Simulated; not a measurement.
## Axial (c/a) deformation path in MgBr2

Computed with an electronic-structure code, DFT PBEsol, scalar-relativistic, plane waves, PAW. The runs took a 420 eV cutoff, a Γ-centred 9×9×4 mesh and Gaussian smearing (0.05 eV). No spin polarisation. Energies are free energies at this smearing, counted from the undisturbed cell; pressure is positive in compression.

The starting cell (as given, not relaxed at this level; it stands at -0.9 GPa):

```yaml
crystal:
  lattice:
    - [3.81000, 0.00000, 0.00000]
    - [-1.90500, 3.29956, 0.00000]
    - [0.00000, 0.00000, 6.26000]
  atoms:
    - { symbol: Mg, position: [0.00000, 0.00000, 0.00000] }
    - { symbol: Br, position: [0.33333, 0.66667, 0.25000] }
    - { symbol: Br, position: [0.66667, 0.33333, 0.75000] }
```

The cell holds layers and no dispersion correction was added, so their binding is poorly described.

At fixed volume and fractional coordinates, lengths along (0.000, 0.000, 1.000) are scaled against those across it; ρ is that ratio over its starting value.

| ρ | ΔE (meV/atom) | pressure (GPa) | gap on the mesh (eV) |
| --- | --- | --- | --- |
| 0.800 | 69.1 | -1.0 | 2.91 |
| 0.850 | 35.1 | -1.0 | 3.23 |
| 0.920 | ? | -1.0 | ? |
| 0.960 | -0.4 | ? | ? |
| 1.000 | 0.0 | -0.9 | 4.12 |
| 1.050 | 10.4 | -0.9 | 4.07 |
| 1.100 | 31.7 | -0.8 | 3.90 |
| 1.200 | 105.9 | -0.5 | 3.39 |
| 1.300 | 221.0 | -0.1 | 2.67 |

Question: Give the withheld values.

Answer: ΔE (meV/atom) at ρ = 0.920: 6.2; gap on the mesh (eV) at ρ = 0.920: 3.67; pressure (GPa) at ρ = 0.960: -1.0; gap on the mesh (eV) at ρ = 0.960: 3.90.

Cost: 9 of the runs behind this (PBEsol single point; inputs of 3 atoms) took 4.5 to 6.9 s of wall time each (median 5 s), on one thread of Arm Neoverse V1. Launch command: `dft run input.yaml --threads 1 --pin off --max-ram 2560MiB --backend cpu --events-out ev --progress --plain --runs-dir out`. The hosts were shared with other jobs. The program was a development build.
